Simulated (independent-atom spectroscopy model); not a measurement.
## Angle-resolved photoemission from 2.5 nm Sn on Si

Calculated: angle-resolved photoelectron peak ratio of a uniform film on a substrate, with effective attenuation lengths from TPP-2M inelastic mean free paths (nominal band gaps) corrected for elastic scattering by the single-scattering albedo, Dirac-Hartree-Slater cross sections, magic-angle geometry in the dipole approximation. Angles are from the surface normal. Film Sn (7.03 g/cm³) on Si (2.33 g/cm³), photon energy 1486.7 eV, peaks Sn 3d5/2 (film) and Si 2s (substrate).

Attenuation lengths: 1.79 nm for the film peak in the film, 2.29 nm for the substrate peak in the film and 2.75 nm in the substrate.

The ratio is R = R∞·[1 − exp(−d/(L_f cos θ))]/exp(−d/(L_s cos θ)), with L_f and L_s the first two lengths and R∞ = 7.080 the ratio of the bulk signals, which holds the third.

```
emission angle (°)  film/substrate ratio
                 0                  15.8
                10                  16.2
                20                  17.5
                30                  20.0
                40                  24.6
                45                  28.5
                50                  34.2
                55                  43.2
```
